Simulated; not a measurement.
Unnamed-code input:

Unnamed-code input:
```yaml
crystal:
  lattice:
    - [0.0, 2.0069868525, 2.0069868525]
    - [2.0069868525, 0.0, 2.0069868525]
    - [2.0069868525, 2.0069868525, 0.0]
  atoms:
    - { symbol: Al, position: [0.0, 0.0, 0.0] }
kpoints:
  mp_grid: { grid: [17, 17, 17] }
  band_path:
    path:
      - [[0.0, 0.0, 0.0], [0.5, 0.0, 0.5], [0.625, 0.25, 0.625]]  # Γ-X-U
      - [[0.375, 0.375, 0.75], [0.0, 0.0, 0.0], [0.5, 0.5, 0.5], [0.5, 0.25, 0.75], [0.5, 0.0, 0.5]]  # K-Γ-L-W-X
    npoints: 18
basis: { xc_grid: 2 }
hamiltonian:
  xc: pbesol
  pseudopotentials: { paw: { folder: ./paw }, kind: paw }
scf:
  n_extra_bands: 8
  convergence: { dr2_threshold: 0.0000000001 }
  occupations: { method: gaussian, width: 0.1 }
checkpoint: { write: metal.run }
output:
  forces: true
  stress: true
  eigenvalues: true
  cutoff_correction: 700 eV
  dos:
    e_range: [-15.0, 12.0]
    de: 0.05
    nscf_kmesh: { grid: [27, 27, 27] }
    projected: { site_lists: { cell: [Al] } }
```

Output (shortened):

```
Pseudopotentials: kind: paw
Pseudopotential: Al, paw, valence charge 3
Functional definition: PBEsol
Crystal: 1 atoms, lattice volume = 16.168 Å³
Basis set: ecut = 420 eV, 331 PW (Γ), exchange–correlation on 40×40×40 points (8 copies of the dense FFT grid, shifted against one another)
Bands: 10, of which v1, the nominal top of the filled ones, is band 2 counted from 1 (1 counted from 0)
Symmetry: 48 space group operations
Space group: Fm-3m (ITA 225), of the structure as read, at distance tolerance 2.5e-5 Å
k-points: 165 of 4913
PAW frozen core: Al, regenerated for the run's functional, and the local potential with it
Initial density: superposition of atomic densities (chi_scale 0.1, normalization cell)
Initial wavefunctions: pseudopotential atomic-orbital guess
Eigensolver: davidson
Functional: x = pbesol(κ = 0.804, μ = 0.12345679012345678), c = pbesol(β = 0.046)
SCF iter   1: F=—  HF=-524.602405 eV  |F-HF|=—  |Δ(HF+E_count)|=         —  Δρ=2.33e-2  dr2=9.18e-2  ethr=3.10e-3  ⟨swp⟩=4.4  Hψ=11054  notcnv=0  defer=38
all-band conjugate gradients solve this SCF's bands
preconditioner: auto → none
SCF iter   2: F=—  HF=-524.566230 eV  |F-HF|=—  |Δ(HF+E_count)|=   3.62e-2  Δρ=1.11e-2  dr2=2.08e-2  ethr=3.06e-3  ⟨swp⟩=1.0  Hψ=2970  notcnv=0  defer=76
SCF iter   3: F=—  HF=-524.552236 eV  |F-HF|=—  |Δ(HF+E_count)|=   1.40e-2  Δρ=2.18e-4  dr2=7.54e-6  ethr=6.93e-4  ⟨swp⟩=1.3  Hψ=1212  notcnv=0  defer=461
SCF iter   4: F=—  HF=-524.552232 eV  |F-HF|=—  |Δ(HF+E_count)|=   4.16e-6  Δρ=1.74e-5  dr2=4.22e-8  ethr=2.51e-7  ⟨swp⟩=2.1  Hψ=1405  notcnv=0  defer=461
SCF iter   5: F=—  HF=-524.552231 eV  |F-HF|=—  |Δ(HF+E_count)|=   9.07e-8  Δρ=1.66e-6  dr2=1.56e-10  ethr=1.41e-9  ⟨swp⟩=1.4  Hψ=1235  notcnv=0  defer=461
SCF iter   6: F=-524.552231 eV  HF=-524.552231 eV  |F-HF|=1.14e-13  |Δ(HF+E_count)|=  3.63e-11  Δρ=6.63e-8  dr2=2.36e-13  ethr=3.33e-12  ⟨swp⟩=7.4  Hψ=7023  notcnv=0
SCF 1 converged in 6 iterations: F = -524.552231 eV  dr2 = 2.36e-13
NSCF: frozen V_eff on 110 k-points
NSCF: frozen V_eff on 560 k-points
SCF converged after 6 iterations
Free energy (F): -524.552231 eV
Harris-Foulkes:  -524.552231 eV  (|F-HF|=1.14e-13)
Internal energy: -524.549693 eV  (E = F + TS)
E sigma→0 (E₀):  -524.550962 eV
Entropy (-TS):   -0.002539 eV (-2.539 meV/atom)
Estimated correction to a cutoff of 700 eV: -0.000251 eV
Fermi energy:    8.091736 eV
--- Per-component energies (eV) ---
  E_band       = 10.836340
  E_kinetic    = 22.847950
  E_local      = 10.680174  (includes V_loc(G=0)·N_el)
  E_nonlocal   = 10.103726
  E_hartree    = 0.104079
  E_xc         = -37.550124
  E_vxc        = -29.531835  (∫ρ·V_xc dr)
  E_paw        = -456.740260  (= ΣΔE_a)
  E_vpaw       = -3.471830  (= ΣTr[D̂ρ^β])
  E_aug_tail   = -0.000003  (compensation charges beyond the density's cutoff)
  E_ewald      = -74.014373
  E_core_change = 0.019139  (= ΣΔE_core)
  E_smearing   = -0.002539  (= −TS)
  E_closure    =  0.000000  (closes the sum)
  Σ components = -524.552231   (vs F -524.552231, Δ=0.00e0)
  [band-id]    e_kinetic+e_local+e_nonlocal+2·e_hartree+e_vxc+e_vpaw+e_augmentation_tail = 10.836340   (vs E_band 10.836340, Δ=-3.10e-7)
--- Forces (eV/Å), atoms counted from 1 ---
  atom   1  Al     0.00000000     0.00000000     0.00000000
  max |Σ_I F_I| component: 0.0 eV/Å
--- Stress (GPa, compression-positive) ---
        0.000781       0.000000       0.000000
        0.000000       0.000781       0.000000
        0.000000       0.000000       0.000781
  P = ⅓ Tr σ = 0.0008 GPa (0.008 kbar)
  The stress holds the Pulay correction. Without it, at fixed plane waves, as pw.x and ABINIT print it: P = -0.0299 GPa
  The stress includes an estimate of the error left by incomplete SCF convergence (largest component 0.0000 GPa).
--- Band table (eV; the first three rows and the last of 165) ---
  k-point 0: bands = ["-3.1728", "20.7136", "20.7136", "20.7136", "22.4304", "22.4304", "22.4304", "24.7676", "27.4670", "27.4670"]
  k-point 1: bands = ["-3.0776", "19.1244", "20.4093", "20.4093", "22.8817", "22.8817", "22.9832", "25.7348", "26.9561", "26.9561"]
  k-point 2: bands = ["-2.7923", "16.7641", "19.8980", "19.8980", "23.0092", "23.7946", "23.7946", "25.9066", "25.9066", "27.8848"]
  k-point 164: bands = ["6.4751", "7.5033", "8.5641", "9.5511", "23.3178", "24.1113", "24.8503", "27.0801", "34.8098", "39.5028"]
  band table: 10 of 10 bands, residual norms ≤ 1.0e-3 eV
```

Cost: around 5 core-seconds (rough) on shared cores.

The PBEsol relaxation kept the symmetry of its start.

Potentials: the earlier of the program's two PAW sets. The files were generated under PBE; for other functionals the program regenerates the frozen cores, and for LDA and PBEsol the local potential too.

The unnamed code is a plane-wave DFT program.
